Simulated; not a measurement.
Question: MoN (rock salt, Fm-3m) is relaxed with PBEsol (plane waves, PAW). What lattice parameters of the conventional cell result?

Answer: a = 4.292 Å.

Question: Is it a metal or does it have a gap at this level?

Answer: No gap at this level.

The workflow started from a Materials Project entry (that database holds measured and hypothetical structures alike); the Crystallography Open Database copy checked does not list it. COD files the formula under space group No. 186, so this cell is another polymorph or a model. Whether it is the stable phase at ambient conditions was not checked. The cell was relaxed with PBEsol under the symmetry of its start. At this level the phase is mechanically unstable. The run is not spin-polarised. With an odd number of electrons in the cell and no spin polarisation, the count alone makes it a metal. Scalar-relativistic: spin–orbit coupling is off unless named, which matters more the heavier the elements.

Potentials: the earlier of the program's two PAW sets. The files were generated under PBE; for other functionals the program regenerates the frozen cores, and for LDA and PBEsol the local potential too.
